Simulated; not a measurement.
# Computed properties of CoSn

CoSn:
```xyz
6
Lattice="5.2419 0.0000 0.0000 -2.6210 4.5396 0.0000 0.0000 0.0000 4.1869" Properties=species:S:1:pos:R:3 pbc="T T T"
Co     2.6210     0.0000     0.0000
Co     1.3105     2.2698     0.0000
Co    -1.3105     2.2698     0.0000
Sn     0.0000     0.0000     0.0000
Sn     0.0000     3.0264     2.0935
Sn     2.6210     1.5132     2.0935
```

Space group P6/mmm (No. 191); conventional cell a = b = 5.242 Å, c = 4.187 Å, α = β = 90.00°, γ = 120.00°.

Method: plane-wave PAW r²SCAN. Structure relaxed to zero pressure with the same functional. Other levels are named where they apply.

Cell and energy:

| Property | Value |
|---|---|
| Volume per atom | 16.61 Å³ |
| Density | 8.88 g/cm³ |
| Formation energy from the elements (no fitted shifts) | 6.1 kJ/mol of atoms |

Electronic structure:

| Item | Result |
|---|---|
| Electronic character | metallic (no gap) |
| Density of states at the Fermi level | 0.38 states/eV per atom (mean over ±0.08 eV) |

Magnetism:

| Property | Result |
|---|---|
| Magnetic order | non-magnetic (starting moments vanished) |

Mechanics:

| Item | Value |
|---|---|
| Bulk modulus (Birch–Murnaghan fit) | 143 GPa |
| Pressure derivative B′ | 4.8 |

Charges:

| Item | Value |
|---|---|
| Bader charges | Co -0.33, Sn +0.30 to +0.41 e |

Symmetry was held in the r²SCAN relaxation. The workflow began spin-polarised and lost its moments. Axis ratios of metals converge slowly with the k-mesh, so a and c are less sure than the volume. The references are the lowest solids computed at this level, not always the standard phases. Spin–orbit coupling is left out wherever it is not named.

Potentials: the later of the program's two PAW sets.
